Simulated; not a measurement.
A run. Input:

Input:
```yaml
crystal:
  lattice:
    - [4.1368237271, 0.0, 0.0]
    - [0.0, 4.1368237271, 0.0]
    - [0.0, 0.0, 4.1368237271]
  atoms:
    - { symbol: Sr, position: [0.5, 0.5, 0.5] }
    - { symbol: Zr, position: [0.0, 0.0, 0.0] }
    - { symbol: O, position: [0.0, 0.5, 0.0] }
    - { symbol: O, position: [0.5, 0.0, 0.0] }
    - { symbol: O, position: [0.0, 0.0, 0.5] }
kpoints:
  mp_grid: { grid: [4, 4, 4] }
hamiltonian:
  xc: hse06
  pseudopotentials: { kind: paw }
magnetization: { noncollinear: true, spin_orbit: true }
scf:
  n_extra_bands: 12
  occupations: { method: gaussian, width: 0.02 }
output:
  eigenvalues: true
  eigenstates:
    e_range: [-9.0, 15.3]
    kpoints:
      - [0.5, 0.5, 0.5]  # VBM
      - [0.0, 0.0, 0.0]  # CBM
      - [0.0, 0.0, 0.0]  # GAMMA
      - [0.5, 0.5, 0.5]  # R
      - [0.5, 0.5, 0.0]  # M
      - [0.0, 0.5, 0.0]  # X
```

Output (shortened):

```
Pseudopotential: Sr, paw_fr, valence charge 10
Pseudopotential: Zr, paw_fr, valence charge 12
Pseudopotential: O, paw_fr, valence charge 6
Functional definition: HSE06
non-collinear run that drives no moment, with spin-orbit …
Crystal: 5 atoms, lattice volume = 70.795 Å³
Basis set: ecut = 420 eV, 1357 PW (Γ)
Bands: 52, of which v1, the nominal top of the filled ones, is band 40 counted from 1 (39 counted from 0)
Symmetry: 48 space group operations + 48 with time reversal
k-points: 10 of 64
Projection manifold: j_resolved (fully-relativistic pseudo-atomic orbitals)
SCF iter   1: F=—  HF=-9440.592566 eV  |F-HF|=—  |Δ(HF+E_count)|=         —  Δρ=4.81e-2  dr2=1.13e0  dr2_m=0.00e0 (ungated)  ethr=1.00e-1  |M|=0.00e0 ∫|m|=0.00e0 μB  |m|>n=0.0e0 m-floor=0.0e0 τ_xc=0.0e0  β_m=0.30  ⟨swp⟩=5.8  Hψ=1934  notcnv=0
preconditioner: auto → none
SCF iter   2: F=—  HF=-9440.554111 eV  |F-HF|=—  |Δ(HF+E_count)|=   3.85e-2  Δρ=3.07e-2  dr2=4.65e-1  dr2_m=0.00e0 (ungated)  ethr=2.83e-3  |M|=0.00e0 ∫|m|=0.00e0 μB  |m|>n=0.0e0 m-floor=0.0e0 τ_xc=0.0e0  β_m=0.54  ⟨swp⟩=4.2  Hψ=1284  notcnv=0
SCF iter   3: F=—  HF=-9440.618429 eV  |F-HF|=—  |Δ(HF+E_count)|=   6.43e-2  Δρ=1.74e-2  dr2=1.27e-1  dr2_m=0.00e0 (ungated)  ethr=1.16e-3  |M|=0.00e0 ∫|m|=0.00e0 μB  |m|>n=0.0e0 m-floor=0.0e0 τ_xc=0.0e0  β_m=0.46  ⟨swp⟩=4.0  Hψ=1446  notcnv=0
iter 4 solved again at ethr=2.26e-5 eV; its pass at ethr=3.17e-4 eV (dr2=9.03e-3 eV) is discarded
SCF iter   4: F=—  HF=-9440.595976 eV  |F-HF|=—  |Δ(HF+E_count)|=   2.25e-2  Δρ=4.78e-3  dr2=9.36e-3  dr2_m=0.00e0 (ungated)  ethr=2.26e-5  |M|=0.00e0 ∫|m|=0.00e0 μB  |m|>n=0.0e0 m-floor=0.0e0 τ_xc=0.0e0  β_m=0.73  ⟨swp⟩=5.6  Hψ=2526  notcnv=0  defer=6
SCF iter   5: F=—  HF=-9440.599589 eV  |F-HF|=—  |Δ(HF+E_count)|=   3.61e-3  Δρ=2.75e-3  dr2=4.17e-3  dr2_m=0.00e0 (ungated)  ethr=2.26e-5  |M|=0.00e0 ∫|m|=0.00e0 μB  |m|>n=0.0e0 m-floor=0.0e0 τ_xc=0.0e0  β_m=0.60  ⟨swp⟩=4.9  Hψ=1580  notcnv=0  defer=4
SCF iter   6: F=-9440.597611 eV  HF=-9440.598021 eV  |F-HF|=4.11e-4  |Δ(HF+E_count)|=   1.57e-3  Δρ=1.07e-3  dr2=5.91e-4  dr2_m=0.00e0 (ungated)  ethr=1.04e-5  |M|=0.00e0 ∫|m|=0.00e0 μB  |m|>n=0.0e0 m-floor=0.0e0 τ_xc=0.0e0  ⟨swp⟩=3.3  Hψ=1162  notcnv=0  defer=2
SCF 1 stopped early in 6 iterations: F = -9440.597611 eV  dr2 = 5.91e-4
Crystal: 5 atoms, lattice volume = 70.795 Å³
Projection manifold: j_resolved (fully-relativistic pseudo-atomic orbitals)
Exchange kernel: α = 0.2500, screened, ω = 0.2079 Å⁻¹, Wigner–Seitz truncation, v(0) = 1037.5844 eV·Å³, q-mesh 4×4×4, nearest image of the exchange supercell L …
Frozen-core exchange: fock
SCF iter   1: F=—  HF=-9441.896312 eV  |F-HF|=—  |Δ(HF+E_count)|=         —  Δρ=1.05e-2  dr2=1.20e-1  dr2_m=0.00e0 (ungated)  ethr=1.48e-5  |M|=0.00e0 ∫|m|=0.00e0 μB  |m|>n=0.0e0 m-floor=0.0e0 τ_xc=0.0e0  β_m=0.30  ⟨swp⟩=6.2  Hψ=2212  notcnv=0
preconditioner: auto → none
SCF iter   2: F=—  HF=-9441.861039 eV  |F-HF|=—  |Δ(HF+E_count)|=   3.53e-2  Δρ=5.54e-3  dr2=1.40e-2  dr2_m=0.00e0 (ungated)  ethr=1.48e-5  |M|=0.00e0 ∫|m|=0.00e0 μB  |m|>n=0.0e0 m-floor=0.0e0 τ_xc=0.0e0  β_m=0.53  ⟨swp⟩=4.9  Hψ=1822  notcnv=0
SCF iter   3: F=—  HF=-9441.877402 eV  |F-HF|=—  |Δ(HF+E_count)|=   1.64e-2  Δρ=3.02e-3  dr2=6.32e-3  dr2_m=0.00e0 (ungated)  ethr=1.48e-5  |M|=0.00e0 ∫|m|=0.00e0 μB  |m|>n=0.0e0 m-floor=0.0e0 τ_xc=0.0e0  β_m=0.53  ⟨swp⟩=4.0  Hψ=1576  notcnv=0
SCF iter   4: F=—  HF=-9441.874462 eV  |F-HF|=—  |Δ(HF+E_count)|=   2.94e-3  Δρ=3.35e-4  dr2=4.92e-5  dr2_m=0.00e0 (ungated)  ethr=1.48e-5  |M|=0.00e0 ∫|m|=0.00e0 μB  |m|>n=0.0e0 m-floor=0.0e0 τ_xc=0.0e0  β_m=0.72  ⟨swp⟩=3.2  Hψ=1348  notcnv=0
SCF iter   5: F=—  HF=-9441.874696 eV  |F-HF|=—  |Δ(HF+E_count)|=   2.34e-4  Δρ=2.33e-4  dr2=2.69e-5  dr2_m=0.00e0 (ungated)  ethr=9.17e-8  |M|=0.00e0 ∫|m|=0.00e0 μB  |m|>n=0.0e0 m-floor=0.0e0 τ_xc=0.0e0  β_m=0.72  ⟨swp⟩=4.0  Hψ=1490  notcnv=0
SCF iter   6: F=-9441.874685 eV  HF=-9441.874685 eV  |F-HF|=4.95e-8  |Δ(HF+E_count)|=   1.12e-5  Δρ=1.69e-5  dr2=3.35e-7  dr2_m=0.00e0 (ungated)  ethr=6.67e-8  |M|=0.00e0 ∫|m|=0.00e0 μB  |m|>n=0.0e0 m-floor=0.0e0 τ_xc=0.0e0  ⟨swp⟩=3.0  Hψ=1022  notcnv=0
SCF 2 stopped early in 6 iterations: F = -9441.874685 eV  dr2 = 3.35e-7
hybrid outer 1: dexx = +2.060e-2 eV, tail = 2.14e-5 eV
Crystal: 5 atoms, lattice volume = 70.795 Å³
Projection manifold: j_resolved (fully-relativistic pseudo-atomic orbitals)
Exchange kernel: α = 0.2500, screened, ω = 0.2079 Å⁻¹, Wigner–Seitz truncation, v(0) = 1037.5844 eV·Å³, q-mesh 4×4×4, nearest image of the exchange supercell L …
Frozen-core exchange: fock
SCF iter   1: F=—  HF=-9441.874541 eV  |F-HF|=—  |Δ(HF+E_count)|=         —  Δρ=3.20e-5  dr2=3.26e-7  dr2_m=0.00e0 (ungated)  ethr=2.67e-7  |M|=0.00e0 ∫|m|=0.00e0 μB  |m|>n=0.0e0 m-floor=0.0e0 τ_xc=0.0e0  β_m=0.30  ⟨swp⟩=5.1  Hψ=1418  notcnv=0
preconditioner: auto → none
SCF iter   2: F=—  HF=-9441.874541 eV  |F-HF|=—  |Δ(HF+E_count)|=   2.03e-7  Δρ=2.39e-5  dr2=1.46e-7  dr2_m=0.00e0 (ungated)  ethr=6.30e-10  |M|=0.00e0 ∫|m|=0.00e0 μB  |m|>n=0.0e0 m-floor=0.0e0 τ_xc=0.0e0  β_m=0.65  ⟨swp⟩=4.0  Hψ=1400  notcnv=0
SCF iter   3: F=—  HF=-9441.874541 eV  |F-HF|=—  |Δ(HF+E_count)|=   4.90e-8  Δρ=1.65e-5  dr2=1.19e-7  dr2_m=0.00e0 (ungated)  ethr=2.94e-10  |M|=0.00e0 ∫|m|=0.00e0 μB  |m|>n=0.0e0 m-floor=0.0e0 τ_xc=0.0e0  β_m=0.52  ⟨swp⟩=3.0  Hψ=1152  notcnv=0
SCF iter   4: F=-9441.874541 eV  HF=-9441.874541 eV  |F-HF|=7.81e-9  |Δ(HF+E_count)|=   3.23e-8  Δρ=6.67e-6  dr2=4.07e-8  dr2_m=0.00e0 (ungated)  ethr=2.25e-10  |M|=0.00e0 ∫|m|=0.00e0 μB  |m|>n=0.0e0 m-floor=0.0e0 τ_xc=0.0e0  ⟨swp⟩=3.0  Hψ=1016  notcnv=0
SCF 3 converged in 4 iterations: F = -9441.874541 eV  dr2 = 4.07e-8
hybrid outer 2: dexx = +3.802e-7 eV, tail = 9.30e-8 eV, Δε = 1.21e-3 eV (about 8.07e-5 eV left of the loop's levels)
NSCF: frozen V_eff on 6 k-points
hybrid SCF converged: 2 outer / 10 inner (+6 warm-up), last move |dexx| = 3.80e-7 eV, tail = 9.30e-8 eV
Stability not checked (fock_operator)
Magnetization: |M| = 0.0000 μB,  M = (+0.0000, +0.0000, +0.0000) μB
Absolute magnetization: 0.0000 μB (∫|m|)
  site 0: m = (+0.0000, +0.0000, +0.0000) μB, |m| = 0.0000 μB  (R = 1.21 Å)
  site 1: m = (+0.0000, +0.0000, +0.0000) μB, |m| = 0.0000 μB  (R = 0.85 Å)
  site 2: m = (+0.0000, +0.0000, +0.0000) μB, |m| = 0.0000 μB  (R = 0.85 Å)
  site 3: m = (+0.0000, +0.0000, +0.0000) μB, |m| = 0.0000 μB  (R = 0.85 Å)
  site 4: m = (+0.0000, +0.0000, +0.0000) μB, |m| = 0.0000 μB  (R = 0.85 Å)
Free energy (F): -9441.874542 eV
Frozen-core exchange: fock
Harris-Foulkes:  -9441.874542 eV  (|F-HF|=7.81e-9)
Internal energy: -9441.874542 eV  (E = F + TS)
E sigma→0 (E₀):  -9441.874542 eV
Fermi energy:    10.548313 eV
--- Per-component energies (eV) ---
  E_band       = -244.118706
  E_kinetic    = 1112.271217
  E_local      = -2280.595224  (includes V_loc(G=0)·N_el)
  E_nonlocal   = 415.255483
  E_hartree    = 726.060656
  E_xc         = -449.001155
  E_vxc        = -510.132099  (∫ρ·V_xc dr)
  E_exx        = -113.772507  (= α·E_x^exact, valence–valence)
  E_paw        = -6121.986583  (= ΣΔE_a)
  E_vpaw       = -205.501239  (= ΣTr[D̂ρ^β])
  E_aug_tail   = 0.007430  (compensation charges beyond the density's cutoff)
  E_ewald      = -2729.276371
  E_core_change = -0.837487  (= ΣΔE_core)
  E_smearing   =  0.000000  (= −TS)
  E_closure    =  0.000000  (closes the sum)
  Σ components = -9441.874542   (vs F -9441.874542, Δ=1.82e-12)
  [band-id]    e_kinetic+e_local+e_nonlocal+2·e_hartree+e_vxc+2·e_exx+e_vpaw+e_augmentation_tail = -244.118134   (vs E_band -244.118706, Δ=5.72e-4)
--- Band table (eV; the first three rows and the last of 10) ---
  k-point 0: bands = ["-41.5174", "-41.5174", "-27.1969", "-27.1969", "-19.5627", "-19.5627", "-17.8227", "-17.8227", "-17.8227", "-17.8227", "-10.1201", "-10.1201", "-9.7043", "-9.7043", "-9.7043", "-9.7043", "-8.6981", "-8.6981", "-7.5191", "-7.5191", …
  k-point 1: bands = ["-41.5151", "-41.5151", "-27.1926", "-27.1926", "-19.6107", "-19.6107", "-17.9598", "-17.9598", "-17.8158", "-17.8158", "-10.1978", "-10.1978", "-9.6920", "-9.6920", "-9.1664", "-9.1664", "-8.6048", "-8.6048", "-7.5085", "-7.5085", …
  k-point 2: bands = ["-41.5128", "-41.5128", "-27.1884", "-27.1884", "-19.6639", "-19.6639", "-18.0764", "-18.0764", "-17.8090", "-17.8090", "-10.3420", "-10.3420", "-9.6795", "-9.6795", "-8.5421", "-8.5421", "-8.4723", "-8.4723", "-7.4979", "-7.4979", …
  k-point 9: bands = ["-41.5035", "-41.5035", "-27.1692", "-27.1692", "-19.8224", "-19.8224", "-18.2108", "-18.2108", "-18.2108", "-18.2108", "-8.8352", "-8.8352", "-8.6254", "-8.6254", "-8.3663", "-8.3663", "-8.3663", "-8.3663", "-7.6900", "-7.6900", …
```

Cost: about 7 core-minutes (a rough figure) on shared cores.

The points marked VBM and CBM come from a semilocal run.

Space group Pm-3m (cubic perovskite). The first step of the workflow began from a Materials Project structure, measured or hypothetical; the Crystallography Open Database files this formula in space group No. 221, but the cells were not matched. Whether it is the stable phase at ambient conditions was not checked. Symmetry was held in the HSE06 relaxation; whether a distortion lowers the energy is not shown. No spin polarisation was allowed.

Potentials: the later of the program's two PAW sets.

The program is a plane-wave DFT code.
